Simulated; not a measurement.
This cell of Fe (bcc, W type) is off equilibrium:

```xyz
1
Lattice="-1.4642 1.4642 1.4642 1.4642 -1.4642 1.4642 1.4642 1.4642 -1.4642" Properties=species:S:1:pos:R:3 pbc="T T T"
Fe     0.0000     0.0000     0.0000
```

All values below come from PBEsol (plane waves to 420 eV, PAW, scalar-relativistic). k mesh 23×23×23 (Γ-centred), Fermi-Dirac smearing 0.05 eV. E stands for the smeared free energy. Compression counts positive. Fe was relaxed with its symmetry unable to fall. Relaxed Fe ends ferromagnetic. The relaxation of Fe began in Fmmm and ended in this group. The magnetic order is the one the run started from; other orders were not tried.

### Question
What is the stress tensor (GPa)?

### Answer
```
  -21.8      0.0      0.0
    0.0    -21.8      0.0
    0.0      0.0    -21.8
```
The pressure, a third of the trace, is -21.8 GPa.

### Question
It is the relaxed cell scaled evenly to V/V₀ = 1.160, atoms relaxed where free. What is its energy relative to the relaxed cell?

### Answer
143 meV/atom.

(Under strain, the slope of the energy per volume gives the stress and its curvature an elastic modulus.)
